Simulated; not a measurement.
Consider a crystal of Zr2O in space group P4/mmm (No. 123), with Zr on 2f; O on 1b.

Method: DFT PBE, scalar-relativistic, plane waves, PAW. Cutoff 420 eV, Γ-centred mesh, Gaussian smearing, no spin polarisation.

The zero of energy is the elements' standard structures at the same level (O₂ as a molecule); no fitted shifts are applied.

Q: Which cell and coordinates does it relax to?

A:

Space group P4/mmm (No. 123). a = 4.082 Å, b = 4.082 Å, c = 2.841 Å, α = 90.00°, β = 90.00°, γ = 90.00°
```csv
atom,site,symmetry,x,y,z
Zr,2f,mmm.,0.5000,0.0000,0.0000
O,1b,4/mmm,0.0000,0.0000,0.5000
```

Zr is surrounded by 4 O at 2.49 Å and 6 Zr at 2.84–2.89 Å; O has 8 Zr at 2.49 Å and 2 O at 2.84 Å. Another local minimum with the same sites may exist.

Q: Where does its energy lie, and is it a metal?

A: The formation energy is −0.85 eV/atom. The gap on the 12×12×16 mesh of the 3-atom cell is 0 eV (a metal).

The last run used Gaussian smearing of 0.10 eV. A structure relaxed within its symmetry needn't be a true minimum. Another cell of Zr2O relaxed alike, in P4/mmm, lies 0.92 eV/atom lower, so this cell isn't the stable form at this level.

Wall times with 3 atoms in the input, where recorded: PBE single point (2 runs), 1.1 to 3.7 s each; PBE cell relaxation (4 runs), 4.2 to 37 s each. They ran on one thread of Intel Xeon Platinum 8488C (Sapphire Rapids). This isn't a like-for-like benchmark. The hosts were shared with other jobs. The program was a development build.
